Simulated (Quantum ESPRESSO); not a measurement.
# Planted mistakes on one cell of Mg3ClS2F

These are calculations, not measurements. They come from pw.x of Quantum ESPRESSO 7.5, a plane-wave density functional program, with PseudoDojo standard norm-conserving files (v0.5 for PBE, v0.4.1 for LDA and PBEsol). The cells are made up: elements, strain and atom displacements were drawn at random, and nothing was relaxed. There is no spin polarisation, spin-orbit coupling or dispersion term.

The cell has 8 sites of a rocksalt lattice. Sites 1 to 4 hold empty Mg Mg Mg; sites 5 to 8 hold Cl S S F. Cell vectors in Å: (5.033, -0.002, -0.042); (-0.002, 5.027, -0.056); (-0.042, -0.056, 4.917). Settings: PBE, cutoff 1143 eV, 4 x 4 x 4 k mesh shifted by half a step, Fermi-Dirac smearing of 0.025 eV.

The intended run has a self-consistency threshold of 1e-07 eV, a smearing term of 0.000 eV, a pressure of 2.45 GPa and 9 iterations. Each further run changes one thing: all lengths scaled by 0.9896; atoms of sites 4 and 7 exchanged; cutoff 710 eV; files of PBEsol; k mesh 2 x 2 x 2; one electron removed; smearing 0.86 eV; threshold 0.09 eV. A coarse mesh keeps the shift, and a charged cell sits in a uniform background.

```
run  change of free energy (eV)  smearing term -TS (eV)  change of P (GPa)  largest change of a force component (eV/Å)  iterations
  A                       0.087                   0.000               2.41                                       0.121           9
  B                       0.006                   0.000               0.75                                       0.026           4
  C                      10.767                  -0.014              10.71                                       1.134          12
  D                      10.233                   0.000              -2.06                                       0.034           9
  E                      -0.703                  -2.437               1.89                                       0.123          10
  F                       8.182                   0.000             -63.94                                       0.061           9
  G                       0.083                   0.000               0.25                                       0.017           9
  H                      -5.041                  -0.016             -12.92                                       0.213          13
```

A rerun of the intended cell at 1437 eV and k mesh 6 x 6 x 6 moved values by no more than 0.003 eV in the cell's energy, 0.02 GPa in stress and 0.003 eV/Å in force.

Question: which change belongs to which run?

## Worked reading

Run B has the fewest iterations, as a run stopped early does. Run E has the largest smearing term, as wide smearing gives. Run F has a higher energy and the largest fall in pressure, as too small a basis gives. Run A changes the volume by a factor of 0.9691; minus its pressure change over the logarithm of that factor, 77 GPa, is a rough bulk modulus with clamped atoms. Energies from files of another functional, or of a charged cell, have another zero and say nothing on stability; the pressure of a charged cell rests on the program's zero of potential too.

## Key

```
run,change
A,all lengths scaled by 0.9896
B,threshold 0.09 eV
C,atoms of sites 4 and 7 exchanged
D,files of PBEsol
E,smearing 0.86 eV
F,cutoff 710 eV
G,k mesh 2 x 2 x 2
H,one electron removed
```